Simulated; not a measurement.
**How far is PAW off for EuNi5?**

```
CELL_PARAMETERS angstrom
4.92000 0.00000 0.00000
-2.46000 4.26084 0.00000
0.00000 0.00000 3.93100
ATOMIC_POSITIONS crystal
Eu 0.00000 0.00000 0.00000
Ni 0.33333 0.66667 0.00000
Ni 0.66667 0.33333 0.00000
Ni 0.50000 0.00000 0.50000
Ni 0.50000 0.50000 0.50000
Ni 0.00000 0.50000 0.50000
```

Atom numbers follow the list: Eu1, Ni2, Ni3, Ni4, Ni5, Ni6.

Conventional cell: a = 4.920 Å, b = 4.920 Å, c = 3.931 Å, α = 90.00°, β = 90.00°, γ = 120.00°. Eu (atom 1) has 18 Ni at 2.84 to 3.15 Å as nearest neighbours. Ni (atom 2) is surrounded by 6 Ni at 2.42 Å. Ni (atom 4) is surrounded by 8 Ni at 2.42 to 2.46 Å.

The cell is COD entry 1525166, as deposited and not checked against the literature; nothing was relaxed.

Where the f shell is localised, expect the real compound to differ from this run without U.

Runs of this kind can end on a higher state of the open shell or of the magnetic order, so this needn't be the ground state of the method.

Spin–orbit coupling is left out, though it moves levels of the heavy atoms by tenths of an eV or more.

All numbers are computed: DFT, PBE, PAW with the program's default frozen-core files, scalar-relativistic; DFT, PBE, all-electron PAW with datasets made for the crystal, scalar-relativistic; DFT, PBE, all-electron LAPW, scalar-relativistic.

For PAW: a Γ-centred 7×7×7 k mesh, Fermi–Dirac smearing of 0.03 eV, cutoff 420 eV, spin-polarised from start moments Eu1 7, Ni2 1.5, Ni3 1.5, Ni4 1.5, Ni5 1.5, Ni6 1.5 μB. The crystal-made all-electron datasets (AE datasets) take a cutoff of 340 eV at this cell. LAPW targets a basis error of 1 meV/atom. The runs share mesh, smearing and spin set-up. Plane-wave (PAW) pressures include the program's estimate of the Pulay term.

Stress and pressure are positive in compression.

```
     method  moment of the cell (μB)               site moments (μB)  symmetry operations kept  pressure (GPa)
        PAW                     4.59  Eu1 6.49, Ni2 -0.45, Ni4 -0.49                        24            3.30
AE datasets                     4.59  Eu1 6.49, Ni2 -0.45, Ni4 -0.50                        24            3.32
       LAPW                     8.17    Eu1 6.47, Ni2 0.26, Ni4 0.38                        24            3.27
```

Question: Can the differences be read as the error of the PAW files?

Answer: No. The runs ended on different magnetic or orbital states, as the moments or the symmetry kept show (PAW and the AE datasets do share one, and can be compared with each other), so the differences mix the choice of state with the method.

Run times: 3 timed runs behind this (inputs of 6 atoms) needed 72 s to 1.7 min of wall time each, on 2 threads (processor not recorded). The program was a development build.
